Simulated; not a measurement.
Compounds of Sb: energies of formation from the elements

All-electron LAPW under r²SCAN, scalar-relativistic, energies extrapolated to zero smearing, at cells relaxed on PAW files: Sb₃Au (Im-3m), a = 5.92 Å, b = 5.92 Å, c = 5.92 Å, α = 90.00°, β = 90.00°, γ = 90.00°; SbS (P-1), a = 4.04 Å, b = 4.85 Å, c = 10.32 Å, α = 85.30°, β = 87.65°, γ = 89.30°; YSb (Fm-3m), a = 6.21 Å, b = 6.21 Å, c = 6.21 Å, α = 90.00°, β = 90.00°, γ = 90.00°; La₃Sb (Pm-3m), a = 5.01 Å, b = 5.01 Å, c = 5.01 Å, α = 90.00°, β = 90.00°, γ = 90.00°.

The elements are taken as Au fcc, La dhcp, S S6 rings, Sb A7, Y hcp, by the same method, without zero-point or thermal terms. The functional lacks long-range dispersion, which matters for the layered or molecular reference states. S6 rings stand in for α-S8. The PAW files were made under PBE. The structures needn't be the ground states, and some are hypothetical. Spin–orbit coupling is left out, and cells without a listed moment are non-magnetic or ran without spin. k spacings are 0.16 to 0.3 Å⁻¹, smearing 0.02 to 0.05 eV.

Problem. Order them by formation energy per atom, most negative first.
A. Sb₃Au (Im-3m)
B. La₃Sb (Pm-3m)
C. SbS (P-1)
D. YSb (Fm-3m)

Solution. D (-1.42 eV/atom), B (-0.72 eV/atom), C (-0.05 eV/atom), A (0.07 eV/atom).

Time and hardware: 9 timed runs behind this (inputs of 2 to 4 atoms) took 21 s to 4.9 min of wall time each (median 61 s), on one thread of various Arm Neoverse and Intel Xeon processors. Launch command of the longest: `dft run input.yaml --threads 1 --pin off --max-ram 3072MiB --backend cpu --events-out ev --progress --plain --runs-dir out`. The hosts were shared, and the program was a development build.
